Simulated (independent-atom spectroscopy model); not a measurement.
**X-ray reflectivity of ZnSe / Si**

Calculated: specular X-ray reflectivity by Parratt recursion with Névot-Croce roughness and Henke factors; no beam divergence or background; θ is the grazing angle of incidence, not 2θ. Photon energy 8047.8 eV; layers from the top.

```
layer  density (g/cm³)  thickness (nm)  roughness of its top (nm)
 ZnSe             4.98            21.9                       0.35
   Si             2.33       substrate                       0.67
```

```csv
θ (°),log₁₀ R
0.09,-0.01
0.13,-0.01
0.17,-0.02
0.21,-0.03
0.25,-0.05
0.29,-0.13
0.33,-0.62
0.37,-1.57
0.41,-1.20
0.45,-1.48
0.49,-2.26
0.53,-2.18
0.57,-1.95
0.61,-2.13
0.65,-2.68
0.69,-2.93
0.73,-2.59
0.77,-2.56
0.81,-2.86
0.85,-3.37
0.89,-3.26
0.93,-3.02
0.97,-3.07
1.01,-3.40
1.05,-3.78
1.09,-3.58
1.13,-3.42
1.17,-3.50
1.21,-3.82
1.25,-4.09
1.29,-3.90
1.33,-3.78
1.37,-3.88
1.41,-4.17
1.45,-4.36
1.49,-4.20
1.53,-4.11
1.57,-4.22
1.61,-4.47
1.65,-4.61
1.69,-4.49
1.73,-4.43
1.77,-4.53
1.81,-4.74
1.85,-4.85
1.89,-4.76
1.93,-4.72
1.97,-4.82
2.01,-5.00
2.05,-5.08
```

The reflectivity stays below one half from 0.33° on. Away from its ends the grid shows 9 minima deeper than 0.02 in log₁₀ R, and log₁₀ R is -5.1 at 2.05°.
